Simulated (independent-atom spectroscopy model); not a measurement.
## PrB₂Pt₂C: X-ray fluorescence

Material: PrB₂Pt₂C, density 11.562 g/cm³ (from a DFT-relaxed cell). Simulated primary fluorescence of a thick homogeneous sample (Sherman equation, xraylib cascade cross sections); no secondary enhancement or detector response. Only a fixed set of main lines is modelled (Kα, Kβ; from Sc Lℓ, Lη, Lα, Lβ1-4,6,15, Lγ1-3; from Gd Mα and Mβ, which are rough), and Siegbahn partners within 80 eV are merged at their weighted mean. Lines under 1 keV or 0.3 % are left out.

Conditions: 22.163 keV photons, incidence 60°, take-off 40° from the surface.

```csv
energy (keV),assignment,relative intensity,depth (μm)
2.050,"Pt Mα1,2",2.2,0.40
2.127,Pt Mβ,1.1,0.40
5.031,"Pr Lα1,2",2.3,1.0
5.489,Pr Lβ1,1.7,1.3
5.497,Pr Lβ4,0.40,1.3
5.593,Pr Lβ3,0.62,1.3
5.851,"Pr Lβ2,15",0.52,1.4
6.327,Pr Lγ1,0.31,1.4
8.266,Pt Lℓ,4.1,2.2
9.362,Pt Lα2,11.1,2.9
9.443,Pt Lα1,100.0,2.9
9.975,Pt Lη,1.9,3.3
10.840,Pt Lβ6,1.8,3.9
10.854,Pt Lβ4,9.6,3.9
11.071,Pt Lβ1,88.3,4.0
11.235,Pt Lβ3,12.1,4.2
11.248,"Pt Lβ2,15",29.2,4.2
12.942,Pt Lγ1,14.6,3.4
13.273,Pt Lγ2,2.2,3.6
13.361,Pt Lγ3,2.3,3.0
```

The depth is the 1/e sampling depth of each line in this geometry.

Problem. How do the shares of the listed intensity compare with the atomic fractions?

Solution. Pt: 98.0 % of the intensity, 33.3 % of the atoms; Pr: 2.0 % of the intensity, 16.7 % of the atoms. Excitation, fluorescence yield and absorption in the matrix differ from line to line. No peak is listed for B, C (not excited, outside the range or under the cut).
